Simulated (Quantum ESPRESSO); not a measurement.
Electric field gradients in Cs(BH)$_{6}$ (changed cell)

```
CELL_PARAMETERS angstrom
      0.00000     5.48770     5.65569
      5.65569     0.00000     5.65569
      5.65569     5.48770     0.00000
ATOMIC_POSITIONS crystal
  Cs 0.25000 0.25000 0.25000
  Cs 0.75000 0.75000 0.75000
  B  0.20969 0.79031 0.05285
  B  0.79031 0.20969 0.94715
  B  0.94715 0.05285 0.79031
  B  0.05285 0.94715 0.20969
  B  0.04634 0.20805 0.79195
  B  0.95366 0.79195 0.20805
  B  0.79195 0.95366 0.04634
  B  0.20805 0.04634 0.95366
  B  0.79455 0.04877 0.20545
  B  0.20545 0.95123 0.79455
  B  0.04877 0.79455 0.95123
  B  0.95123 0.20545 0.04877
  H  0.09127 0.90873 0.35859
  H  0.90873 0.09127 0.64141
  H  0.64141 0.35859 0.90873
  H  0.35859 0.64141 0.09127
  H  0.35570 0.08078 0.91922
  H  0.64430 0.91922 0.08078
  H  0.91922 0.64430 0.35570
  H  0.08078 0.35570 0.64430
  H  0.91498 0.35148 0.08502
  H  0.08502 0.64852 0.91498
  H  0.35148 0.91498 0.64852
  H  0.64852 0.08502 0.35148
```
The cell was made here from a computed Materials Project entry: strained by -2 % along the cube axis and by +1 % across it, atoms relaxed (PBE without dispersion, pw.x of a modified build of Quantum ESPRESSO, symmetry kept). The parent is Cs(BH)6 in Fm-3; whether this form has been observed was not checked. Stability against distortions was not tested.

Principal values are ordered |Vxx| ≤ |Vyy| ≤ |Vzz|, η = (Vxx − Vyy)/Vzz, and C_Q = eQVzz/h is given by its size. Cores are frozen. Against all-electron runs on small test molecules, this scheme's |Vzz| missed by +19 % on B, −3 to +1 % on H.

Quadrupole moments taken as inputs (sizes, barn, from the tables of PySCF and pymatgen): ¹³³Cs 0.00343, ¹¹B 0.0406, ²H 0.00286.

What do the calculations give at each independent site (field gradients by a PBE PAW density (pw.x of Quantum ESPRESSO, JTH datasets) with the all-electron reconstruction of Petrilli and co-workers, 30 Ha, k-mesh 4×4×4 through Γ)?


```tsv
site	site symmetry	Vzz (a.u.)	η_Q	∣C_Q∣ (MHz)
Cs (atoms 1, 2)	222	under 0.02	–	under 0.016 (¹³³Cs)
B1 (atoms 3, 4, 5, 6)	m	-0.095	0.03	0.90 (¹¹B)
B2 (atoms 7, 8, 9, 10)	m	-0.094	0.03	0.90 (¹¹B)
B3 (atoms 11, 12, 13, 14)	m	-0.090	0.04	0.86 (¹¹B)
H1 (atoms 15, 16, 17, 18)	m	0.196	0.04	0.13 (²H)
H2 (atoms 19, 20, 21, 22)	m	0.196	0.05	0.13 (²H)
H3 (atoms 23, 24, 25, 26)	m	0.196	0.05	0.13 (²H)
```
